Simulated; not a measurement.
AcTe in the zincblende structure

Method: PBE, scalar-relativistic; no spin polarisation; PAW, 600 eV, 8×8×8 k-mesh, Gaussian smearing of 0.05 eV. The datasets are the program's generated set soft_2.

```
Ac Te
1.0
     0.00000    3.73738    3.73738
     3.73738    0.00000    3.73738
     3.73738    3.73738    0.00000
Ac Te
1 1
Direct
  0.00000 0.00000 0.00000
  0.25000 0.25000 0.25000
```

The start was a prototype's sites filled with these elements, not a measured cell.

The run above is the reference. The same cell was run again with other input settings; several of them aren't fit for production, so the rows show the settings' effect and aren't properties of the material.

```tsv
keys changed	outcome	ΔE (meV/atom)	P (GPa)	gap on the mesh (eV)	cell moment (μB)	largest force component (eV/Å)	SCF iterations	rough core-seconds	new warnings
none (reference)	converged	0.0	0.0	metal	–	0.000	–	–	–
kpoints.mp_grid.grid: [8, 8, 8] → [10, 10, 10]	converged	2.6	0.0	metal	–	0.000	9	22	–
scf.mixing.preconditioner: "kerker_dos"; scf.convergence.dr2_threshold: 1e-09; hamiltonian.pseudopotentials: {"kind": "nc", "accuracy": "standard"}	converged	–	-0.2	metal	–	0.000	9	18	cutoff below recommended; stress scf threshold loose
scf.occupations.method: "gaussian" → "fermi_dirac"; scf.occupations.width: 0.05 → 0.3	converged	-5.4	0.5	metal	–	0.000	8	15	–
kpoints.mp_grid.grid: [8, 8, 8] → [12, 12, 12]	converged	2.4	0.0	metal	–	0.000	9	40	–
scf.lower_state_search: "standard"	converged	0.0	0.0	metal	–	0.000	8	13	–
```

ΔE is the energy with the smearing extrapolated to zero. It is left out where the change alters the Hamiltonian or the spin treatment. The varied runs start from atomic densities (corrected by the program's trained start where that serves), with the default search for lower states unless a row changes it.

Task: What happens with these changes: scf.mixing.algorithm: "broyden"; scf.mixing.beta: 0.3; scf.mixing.ndim: 2; hamiltonian.pseudopotentials: {"kind": "nc", "accuracy": "standard"}?

Result: outcome converged, P (GPa) -0.2, gap on the mesh (eV) metal, largest force component (eV/Å) 0.000, SCF iterations 13, rough core-seconds 20, new warnings cutoff below recommended.

Other pseudopotential files need their own cutoff; where it is too low, pressure and moments show the cutoff and not the files.

1 further run (cut off, refused for memory, with changed atoms or starts, or in doubt) is left out.

Of the reference: These numbers lack spin–orbit coupling. The cell is a metal with an odd number of electrons, and spin polarisation wasn't tried.

Hardware used for the timed runs behind this: 2 threads of Arm Neoverse V1. The hosts were shared, and the program was a development build.
